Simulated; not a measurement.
GaRu$_{3}$C:
```
GaRu3C
1.0
    3.97778     0.00000     0.00000
    0.00000     3.97778     0.00000
    0.00000     0.00000     3.97778
Ga Ru C
1 3 1
Direct
  0.00000   0.00000   0.00000
  0.00000   0.50000   0.50000
  0.50000   0.00000   0.50000
  0.50000   0.50000   0.00000
  0.50000   0.50000   0.50000
```

Relaxed with PBEsol. Special points in fractions of this cell's reciprocal vectors: Γ (0.000, 0.000, 0.000); X (0.000, 0.500, 0.000); M (0.500, 0.500, 0.000); R (0.500, 0.500, 0.500).

Question: List the band energies nearest the Fermi level at these points for PBEsol in a plane-wave PAW code.

Answer: In eV from the Fermi level; about four levels below and three above (degenerate sets whole), none deeper than 8.9 eV; points with the same levels are listed once.

| k | below | above |
|---|---|---|
| Γ | -0.79 -0.79 -0.79 -0.58 -0.58 | 1.43 1.50 1.50 1.50 |
| X | -0.95 -0.95 -0.72 -0.06 | 1.50 1.79 1.79 |
| M | -1.00 -0.65 -0.63 -0.03 | 0.32 2.14 2.14 |
| R | -1.56 -1.56 -1.56 -0.12 -0.12 | 1.23 1.23 1.23 |

Space group Pm-3m (anti-perovskite). The start of the workflow was typed in or built on a structure type; neither database checked (COD, Materials Project) lists it. Its standing as an ambient phase is unchecked. Symmetry was held in the PBEsol relaxation; phonons show weakly imaginary modes. No spin polarisation was allowed. Spin–orbit coupling is left out wherever it is not named.

Potentials: the earlier of the program's two PAW sets. The files were generated under PBE; for other functionals the program regenerates the frozen cores, and for LDA and PBEsol the local potential too.
